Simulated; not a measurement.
**ThTe in the wurtzite structure**

Computed with an electronic-structure code (plane waves, PAW, 420 eV cutoff): LDA, scalar-relativistic, no spin polarisation, Γ-centred 10×10×4 mesh, 0.05 eV Gaussian smearing. The datasets are the program's generated set soft_2.

```yaml
crystal:
  lattice:
    - [3.83779, 0.00000, 0.00000]
    - [-1.91890, 3.32363, 0.00000]
    - [0.00000, 0.00000, 10.45770]
  atoms:
    - { symbol: Th, position: [0.66667, 0.33333, 0.95854] }
    - { symbol: Th, position: [0.33333, 0.66667, 0.45854] }
    - { symbol: Te, position: [0.66667, 0.33333, 0.66666] }
    - { symbol: Te, position: [0.33333, 0.66667, 0.16666] }
```

This is a trial structure; measured cells of the compound in the Crystallography Open Database are in space group Pm-3m.

Cell and atoms are those of this level's equilibrium.

Path: Γ–M–K–Γ–A–L–H–A | L–M | H–K, with Γ = (0.000, 0.000, 0.000), M = (0.500, 0.000, 0.000), K = (0.333, 0.333, 0.000), A = (0.000, 0.000, 0.500), L = (0.500, 0.000, 0.500), H = (0.333, 0.333, 0.500) in reciprocal vectors of the calculation's cell.

Question: Is it a metal or an insulator, and if it has a gap, where are the band edges on this path?

Answer: A metal: bands cross the Fermi level.

Bands as a text map, energy in eV from the Fermi level (dashes), each leg drawn with the same width:
```
  2.75 | **                ** ***    **                 *                  
  2.50 |**********      *** *********    ******          **********        
  2.25 |    **************        *****************************************
  2.00 |**************************     ****************   *****************
  1.75 |******     **********************           ******                *
  1.50 |****************************** ************************************
  1.25 |****************  *********** **  *******  *     **********  *** **
  1.00 | **  ****  **** *  **        *  **    * *********       ***********
  0.75 |** ***       ****** **********    **** **       ********    *******
  0.50 | ** **        *    **            *       ***          **   ********
  0.25 |  *** *****  * *** *          * *         * *  *        *******    
  0.00 |---*-------********------------*---------*-*-**----------------****
 -0.25 |   *       **   ****                    *   *                      
 -0.50 |  * *    ***     *                     *     *                     
 -0.75 |**   **** *       * ****       **     *       **       ****        
 -1.00 |*****    *         ************  *   *          **  ***            
 -1.25 |***  ****          **********  ** ***          * *****  ***        
 -1.50 |   ** ***         *          *   **             *  ********        
 -1.75 | **  **  *        * *              **         *   ******           
 -2.00 |       **        * *          *      *       * *        ***        
 -2.25 |  **     **    **                     *                            
 -2.50 |    *      *********           *       *    *                   ***
 -2.75 |   * *          * *                     *  *  *             ****   
 -3.00 |      ******                    *        **  *          ****       
 -3.25 |    * ******** *                 *    **    *       *******        
 -3.50 |  ** *      * * ** *              ****  ** *      ****         ****
 -3.75 |**           * *  * ****                  *  *             *****   
 -4.00 |    *        ** **      **     **       ** ** **            *******
        Γ      M      K      Γ      A      L      H      AL       MH      K
```

A formal count (Th⁴⁺, Te²⁻) leaves 2 electrons a formula unit beyond the anions' closed shells. They go into the bands above the anion p states, which fits the metal found.

Scalar-relativistic only: spin–orbit splittings of the heavy atoms' levels are missing.

Cost: the LDA single point behind this (4 atoms in its input) took 59 s of wall time on 4 threads of Arm Neoverse N1, with a peak memory of 0.85 GiB. Command: `dft run input.yaml --threads 4 --pin off --max-ram 4096MiB --backend cpu --events-out ev --progress --plain --runs-dir out`. The host was shared with other jobs. The program was a development build.
